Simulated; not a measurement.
Input file of a DFT run on EuMn3 with the program:

```yaml
crystal:
  lattice:
    - [4.1992630763, 0.0, 0.0]
    - [0.0, 4.1992630763, 0.0]
    - [0.0, 0.0, 4.1992630763]
  atoms:
    - { symbol: Eu, position: [0.0, 0.0, 0.0], spin: 0.5 }
    - { symbol: Mn, position: [0.0, 0.5, 0.5], spin: 0.5 }
    - { symbol: Mn, position: [0.5, 0.5, 0.0], spin: 0.5 }
    - { symbol: Mn, position: [0.5, 0.0, 0.5], spin: 0.5 }
basis:
  ecutwfc: 420
  ecutrho_ratio: 4
kpoints:
  mp_grid: { grid: [8, 8, 8] }
hamiltonian:
  xc: pbe
  hubbard: { sites: [{ species: Eu, l: f, u_eff: 6.0 }] }
scf:
  occupations: { method: gaussian, width: 0.05 }
  lower_state_search: "off"
output:
  forces: true
  stress: true
  eigenvalues: true
  populations: true
  hubbard: { sites: [{ species: Eu, l: f }] }
magnetization:
  spin_polarized: true
checkpoint:
  read: start.run
```

Launched as:
```sh
dft run input.yaml --threads 2 --pin off --max-ram 2662MiB --backend cpu --events-out ev --progress --plain --runs-dir out
```

The folder start.run holds the converged state of an earlier run on the same cell, on a coarser mesh; the run starts from that state's density and uses only the symmetry operations that the state has.

The start was a prototype's sites filled with these elements, not a measured cell.

Q: Before reading the output: what should come out?

A: Pressure 0.0 GPa, gap on the mesh zero (metallic), site spin moments Eu 6.84; Mn -3.54 μB (PBE+U, scalar-relativistic).

Output, machine lines left out:

```
Eu: projections on atomic orbitals take those of the free atom [Kr 4d10] 4f7 5s2 5p6 5d0 6s2, of charge +0.00 (hamiltonian.pseudopotentials.projection_atoms); the dataset's partial waves leave at most 1.0e-3 of an orbital's norm unspanned inside its sphere
Mn: projections on atomic orbitals take those of the free atom [Ne] 3s2 3p6 3d5 4s2, of charge +0.00 (hamiltonian.pseudopotentials.projection_atoms); the dataset's partial waves leave at most 9.0e-7 of an orbital's norm unspanned inside its sphere
Pseudopotentials: kind: paw
Pseudopotential: Eu, paw, valence charge 17, recommended cutoff 420 eV (normal), Eu.paw
Pseudopotential: Mn, paw, valence charge 15, recommended cutoff 420 eV (normal), Mn.paw
Crystal: 4 atoms, lattice volume = 74.049 Å³
Basis set: ecut = 420 eV, 1419 PW (Γ), exchange–correlation on 60×60×60 points (8 copies of the dense FFT grid, shifted against one another)
Bands: 39, of which v1, the nominal top of the filled ones, is band 31 counted from 1 (30 counted from 0)
Symmetry: 48 space group operations
Space group: Pm-3m (ITA 221), of the structure as read, at distance tolerance 4.2e-5 Å
Magnetic group: BNS 221.92 (UNI 1594), of the structure as read, at distance tolerance 4.2e-5 Å
k-points: 35 of 512
Initial density: read from a saved state, or passed on in memory by an earlier SCF of this step, an earlier step, the calling program or the single point that the run made first
Starting moments: Σ|m| = 2 μB on 4 of 4 sites; this step starts from the density that it was given
Initial wavefunctions: pseudopotential atomic-orbital guess
Functional: x = pbe(κ = 0.804, μ = 0.21951), c = pbe(β = 0.06672)
iter 1 solved again at ethr=4.84e-5 eV; its pass at ethr=3.10e-3 eV (dr2=3.00e-2 eV) is discarded
```

```
SCF iter   1: F=—  HF=-20460.092694 eV  |F-HF|=—  |Δ(HF+E_count)|=         —  Δρ=6.11e-3 (↑6.11e-3 ↓1.93e-3)  dr2=3.01e-2  dr2_m=9.14e-3  M=-3.545 μB ∫|m|=17.893 μB  β_m=0.30  ethr=4.84e-5  ⟨swp⟩=2.1  Hψ=16433  notcnv=0
SCF iter   2: F=—  HF=-20460.093613 eV  |F-HF|=—  |Δ(HF+E_count)|=   9.19e-4  Δρ=4.12e-3 (↑4.12e-3 ↓2.38e-3)  dr2=1.36e-2  dr2_m=5.77e-3  M=-3.557 μB ∫|m|=17.900 μB  β_m=0.62  ethr=4.84e-5  ⟨swp⟩=2.0  Hψ=3446  notcnv=0
SCF iter   3: F=—  HF=-20460.097202 eV  |F-HF|=—  |Δ(HF+E_count)|=   3.59e-3  Δρ=2.19e-3 (↑2.19e-3 ↓1.21e-3)  dr2=9.83e-3  dr2_m=3.37e-4  M=-3.603 μB ∫|m|=17.936 μB  β_m=0.56  ethr=2.20e-5  ⟨swp⟩=2.4  Hψ=4872  notcnv=0
SCF iter   4: F=—  HF=-20460.096235 eV  |F-HF|=—  |Δ(HF+E_count)|=   9.67e-4  Δρ=9.08e-4 (↑9.08e-4 ↓3.72e-4)  dr2=1.04e-3  dr2_m=1.02e-4  M=-3.616 μB ∫|m|=17.930 μB  β_m=0.51  ethr=1.59e-5  ⟨swp⟩=2.2  Hψ=4272  notcnv=0
SCF iter   5: F=—  HF=-20460.096086 eV  |F-HF|=—  |Δ(HF+E_count)|=   1.49e-4  Δρ=4.66e-4 (↑4.66e-4 ↓2.54e-4)  dr2=2.76e-4  dr2_m=4.12e-5  M=-3.616 μB ∫|m|=17.937 μB  β_m=0.64  ethr=1.68e-6  ⟨swp⟩=2.1  Hψ=3920  notcnv=0
SCF iter   6: F=—  HF=-20460.096066 eV  |F-HF|=—  |Δ(HF+E_count)|=   2.02e-5  Δρ=1.91e-4 (↑1.21e-4 ↓1.91e-4)  dr2=5.76e-5  dr2_m=4.64e-6  M=-3.615 μB ∫|m|=17.932 μB  β_m=0.72  ethr=4.45e-7  ⟨swp⟩=2.1  Hψ=3951  notcnv=0
SCF iter   7: F=—  HF=-20460.096059 eV  |F-HF|=—  |Δ(HF+E_count)|=   6.54e-6  Δρ=6.73e-5 (↑6.73e-5 ↓5.24e-5)  dr2=5.79e-6  dr2_m=7.84e-7  M=-3.615 μB ∫|m|=17.929 μB  β_m=0.86  ethr=9.28e-8  ⟨swp⟩=2.0  Hψ=3868  notcnv=0
SCF iter   8: F=—  HF=-20460.096060 eV  |F-HF|=—  |Δ(HF+E_count)|=   9.28e-7  Δρ=1.42e-5 (↑1.42e-5 ↓1.05e-5)  dr2=4.42e-7  dr2_m=9.38e-9  M=-3.614 μB ∫|m|=17.928 μB  β_m=0.93  ethr=9.34e-9  ⟨swp⟩=2.0  Hψ=4405  notcnv=0
SCF iter   9: F=-20460.096060 eV  HF=-20460.096060 eV  |F-HF|=1.60e-8  |Δ(HF+E_count)|=   1.14e-8  Δρ=3.15e-6 (↑3.15e-6 ↓1.89e-6)  dr2=2.21e-8  dr2_m=1.13e-9  M=-3.614 μB ∫|m|=17.928 μB  ethr=1.61e-10  ⟨swp⟩=6.6  Hψ=12131  notcnv=0
```

```
SCF 1 converged in 9 iterations: F = -20460.096060 eV  dr2 = 2.21e-8
SCF converged after 9 iterations
Magnetization: -3.6144 μB (29.1928 up, 32.8072 down)
Absolute magnetization: 17.9275 μB (∫|ρ↑−ρ↓|, with the PAW one-centre terms)
Per-site moments (μB) at R_I (Å): [(6.83870, 1.22485), (-3.54475, 1.22485), (-3.54475, 1.22485), (-3.54475, 1.22485)]
Free energy (F): -20460.096060 eV
E sigma→0 (E₀):  -20460.092551 eV
Entropy (-TS):   -0.007018 eV (-1.755 meV/atom)
Fermi energy:    13.759578 eV
--- Forces (eV/Å), atoms counted from 1 ---
  atom   1  Eu     0.00000000     0.00000000     0.00000000
  atom   2  Mn     0.00000000     0.00000000     0.00000000
  atom   3  Mn     0.00000000     0.00000000     0.00000000
  atom   4  Mn     0.00000000     0.00000000     0.00000000
--- Stress (GPa, compression-positive) ---
       -0.032070       0.000000       0.000000
        0.000000      -0.032070       0.000000
        0.000000       0.000000      -0.032070
  P = ⅓ Tr σ = -0.0321 GPa (-0.321 kbar)
--- Löwdin populations: 4 sites ---
  site symbol       q [e]    m [muB]
     0     Eu     18.3395     7.5127
     1     Mn     14.4244    -3.7182
     2     Mn     14.4244    -3.7182
     3     Mn     14.4244    -3.7182
--- Occupation matrices: 1 shell (run DFT+U table (all-electron-ortho-atomic); ε = 5.40e-4) ---
  Eu0 f_4F up     Tr n = 6.8341  λ = 0.953 0.974 0.974 0.974 0.986 0.986 0.986
  Eu0 f_4F dn     Tr n = 0.0233  λ = 0.003 0.003 0.003 0.003 0.003 0.003 0.005
```

Cost: 10 s on 2 threads of Arm Neoverse V2 (shared host), peak memory 0.54 GiB.

Total energies depend on the potentials used, so only differences within one code and one set of settings carry meaning.

Open d and f shells can converge to several self-consistent states; this is the one that the run reached. Scalar-relativistic only: spin–orbit splittings of the heavy atoms' levels are missing. Site moments are of spin, integrated over atomic spheres. The moments were started parallel, and the real magnetic order may be another.
